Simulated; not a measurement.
CeCuGe:
```xyz
6
Lattice="4.2618 0.0000 0.0000 -2.1309 3.6909 0.0000 0.0000 0.0000 8.0867" Properties=species:S:1:pos:R:3 pbc="T T T"
Ge     0.0000     2.4606     2.0217
Ge     2.1309     1.2303     6.0651
Ce     0.0000     0.0000     0.0000
Ce     0.0000     0.0000     4.0434
Cu     0.0000     2.4606     6.0651
Cu     2.1309     1.2303     2.0217
```
Starting moments (μB, in the order of the atoms Ge Ge Ce Ce Cu Cu): 0.0 0.0 1.1 1.1 0.0 0.0.

Relaxed with r²SCAN. Special points in fractions of this cell's reciprocal vectors: Γ (0.000, 0.000, 0.000); M (0.500, 0.000, 0.000); K (0.333, 0.333, 0.000); A (0.000, 0.000, 0.500); L (0.500, 0.000, 0.500); H (0.333, 0.333, 0.500).

**Question.** List the band energies nearest the Fermi level at these points for r²SCAN (plane waves, PAW).

**Answer.** In eV from the Fermi level; about four levels below and three above (degenerate sets whole), none deeper than 8.9 eV; points with the same levels are listed once.

| k | below | above |
|---|---|---|
| Γ ↑ | -0.64 -0.64 -0.52 -0.33 -0.22 | 0.11 0.11 0.12 |
| M ↑ | -0.18 -0.17 -0.11 -0.05 | 0.75 0.80 0.88 |
| K ↑ | -1.05 -1.05 -0.17 -0.06 | 0.56 0.56 0.75 0.75 |
| A ↑ | -0.25 -0.25 -0.25 -0.25 | 0.40 0.40 0.97 0.97 0.97 0.97 |
| L ↑ | -0.86 -0.86 -0.15 -0.15 | 0.09 0.09 0.76 0.76 |
| H ↑ | -0.87 -0.87 -0.12 -0.12 | 0.19 0.19 0.76 0.76 |
| Γ ↓ | -3.00 -0.54 -0.54 -0.16 | 0.37 0.49 0.49 |
| M ↓ | -2.22 -1.50 -0.79 -0.46 | 0.04 0.13 1.48 |
| K ↓ | -2.91 -2.91 -1.47 -0.99 -0.99 | 1.01 1.01 1.37 1.37 |
| A ↓ | -0.12 -0.12 -0.12 -0.12 | 0.90 0.90 1.51 1.51 1.51 1.51 |
| L ↓ | -1.58 -1.58 -0.82 -0.82 | 0.34 0.34 1.38 1.38 |
| H ↓ | -2.48 -2.48 -0.87 -0.87 | 0.51 0.51 1.57 1.57 1.57 1.57 |

Space group P6_3/mmc. The workflow started from an entry of the Crystallography Open Database (COD). Its standing as an ambient phase is unchecked. Symmetry was held in the r²SCAN relaxation; whether a distortion lowers the energy is not shown. Magnetic state: ferromagnetic, the only order run, not a proven ground state. Caveat: open 4f shells can settle in a state that is not the lowest. Other orbital occupations within this spin state were not tried. No Hubbard U is applied. Spin–orbit coupling is left out wherever it is not named.

Potentials: the later of the program's two PAW sets.
